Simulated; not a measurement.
An input:

Input:
```yaml
crystal:
  lattice:
    - [-1.9853614823, 1.9853614823, 5.2898878056]
    - [1.9853614823, -1.9853614823, 5.2898878056]
    - [1.9853614823, 1.9853614823, -5.2898878056]
  atoms:
    - { symbol: Zr, position: [0.0, 0.0, 0.0] }
    - { symbol: Zr, position: [0.75, 0.25, 0.5] }
    - { symbol: O, position: [0.7986284524, 0.7986284524, 0.0] }
    - { symbol: O, position: [0.5486284524, 0.0486284524, 0.5] }
    - { symbol: O, position: [0.9513715476, 0.4513715476, 0.5] }
    - { symbol: O, position: [0.2013715476, 0.2013715476, 0.0] }
kpoints:
  mp_grid: { grid: [10, 10, 10] }
basis: { xc_grid: 2 }
hamiltonian:
  xc: lda
  pseudopotentials: { kind: paw }
scf:
  occupations: { method: gaussian, width: 0.01 }
relax:
  f_tol: 0.002
  max_steps: 60
  cell: { stress_tol: 0.015 }
output: { eigenvalues: true }
```

Task: How many symmetry operations and irreducible k-points will the run report?

Result: 16 operations, 102 of 1000 k-points.

Task: With a cutoff of 420 eV, how many plane waves at Γ?

Result: 1621.

It took about 23 core-seconds (a rough figure) on shared server cores.

Space group I4_1/amd (anatase). The first step of the workflow began from a Materials Project structure, measured or hypothetical; the Crystallography Open Database copy checked does not list it. It is not the phase usual at ambient conditions (space group No. 14). Symmetry was held in the LDA relaxation; whether a distortion lowers the energy is not shown. The run is not spin-polarised.

Potentials: the later of the program's two PAW sets.

The program is a plane-wave DFT code.
